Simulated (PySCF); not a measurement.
A molecule has these computed properties:

```
Quantity                                                                                           Value
--------------------------------------------------------------------------------------------  ----------
highest occupied level (PBE/def2-TZVP, PySCF; gas phase, geometry B3LYP-D3(BJ)/def2-SVP)        -8.44 eV
mean static polarisability (PBE/def2-TZVP, PySCF; gas phase, geometry B3LYP-D3(BJ)/def2-SVP)  27.8 bohr³
highest occupied level (M06-2X/def2-TZVP, PySCF; gas phase, geometry r2SCAN-D4/def2-SVP)       -11.54 eV
orbital gap (PBE/def2-TZVP, PySCF; gas phase, geometry B3LYP-D3(BJ)/def2-SVP)                    7.20 eV
dipole moment (M06-2X/def2-TZVP, PySCF; gas phase, geometry r2SCAN-D4/def2-SVP)                   0.40 D
orbital gap (M06-2X/def2-TZVP, PySCF; gas phase, geometry r2SCAN-D4/def2-SVP)                   12.58 eV
mean static polarisability (M06-2X/def2-TZVP, PySCF; gas phase, geometry r2SCAN-D4/def2-SVP)  26.5 bohr³
dipole moment (PBE/def2-TZVP, PySCF; gas phase, geometry B3LYP-D3(BJ)/def2-SVP)                   0.21 D
```

Q: Which substance is it?
A) CClF3 (SMILES FC(F)(F)Cl)
B) CH8ClNSi2 (SMILES C[Si@@](N)([SiH3])Cl)
C) C4H3Cl2F (SMILES FC(/C=C\Cl)=C/Cl)
D) C4H3FS (SMILES Fc1ccsc1)

A: A, CClF3 (SMILES FC(F)(F)Cl). The others differ: C4H3FS (SMILES Fc1ccsc1) has dipole moment 1.04 D (PBE/def2-TZVP, PySCF) and mean static polarisability 60.8 bohr³ (PBE/def2-TZVP, PySCF); CH8ClNSi2 (SMILES C[Si@@](N)([SiH3])Cl) has highest occupied level -6.40 eV (PBE/def2-TZVP, PySCF) and highest occupied level -8.90 eV (M06-2X/def2-TZVP, PySCF; gas phase, geometry B3LYP-D3(BJ)/def2-SVP); C4H3Cl2F (SMILES FC(/C=C\Cl)=C/Cl) has orbital gap 3.23 eV (PBE/def2-TZVP, PySCF; gas phase, geometry PBE0-D3(BJ)/def2-SVP) and highest occupied level -5.72 eV (PBE/def2-TZVP, PySCF; gas phase, geometry PBE0-D3(BJ)/def2-SVP).
